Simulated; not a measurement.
The start is a randomly generated symmetric cell of CoO (space group No. 221). The cell and all atomic positions are relaxed at zero pressure with PBEsol (plane waves to 420 eV, PAW, scalar-relativistic). The first steps use a coarse 6×6×6 k-mesh.

Input geometry:
```yaml
crystal:
  lattice:
    - [4.03377, 0.00000, 0.00000]
    - [0.00000, 4.03377, 0.00000]
    - [0.00000, 0.00000, 4.03377]
  atoms:
    - { symbol: Co, position: [0.50000, 0.00000, 0.00000] }
    - { symbol: Co, position: [0.00000, 0.50000, 0.00000] }
    - { symbol: Co, position: [0.00000, 0.00000, 0.50000] }
    - { symbol: O, position: [0.00000, 0.50000, 0.50000] }
    - { symbol: O, position: [0.50000, 0.00000, 0.50000] }
    - { symbol: O, position: [0.50000, 0.50000, 0.00000] }
```
Spin-polarised start, with parallel moments on Co.

Question: How large is the pressure on the unrelaxed cell, and of which sign?

Answer: -26 GPa (negative: the cell is under tension).

Question: By how much does the energy per atom fall from start to end?

Answer: 0.21 eV/atom.

Question: How does the volume per atom move from start to end?

Answer: -19.1 %, from 10.94 to 8.85 Å³/atom.

Question: What magnetic moments remain?

Answer: Net 0.68 μB/atom, ferromagnetic.

Question: Write out the relaxed structure.

Answer: 
Space group Pm-3m (No. 221); a = b = c = 3.759 Å, α = β = γ = 90.00°

```json
[
 {"atom": "Co", "site": "3d", "symmetry": "4/mm.m", "x": "0.0000", "y": "0.0000", "z": "0.5000"},
 {"atom": "O", "site": "3c", "symmetry": "4/mm.m", "x": "0.0000", "y": "0.5000", "z": "0.5000"}
]
```

The space group stays Pm-3m (No. 221) (the run could not lower it); the end is AFLOW prototype AB_cP6_221_c_d (as in NbO), with 6 atoms in the primitive magnetic cell. Final values are on a 12×12×12 k-mesh of the relaxed cell. Spin state reached: ferromagnetic (net 0.68 μB/atom), from parallel starting moments; other spin orders were not run from this start. Real CoO is an antiferromagnetic insulator. No Hubbard U is applied. A magnetic insulating state can be missed without it.

The run could not lose the symmetry of its start, so the end can be a saddle point.

All atoms sit on sites fixed by symmetry, so only the cell could relax.

The relaxed structure here is a generated cell of CoO: the first start was made by a random draw of sites in a space group, and the end was not matched to a known phase here, so it may be hypothetical. Known forms of CoO include space group No. 225.
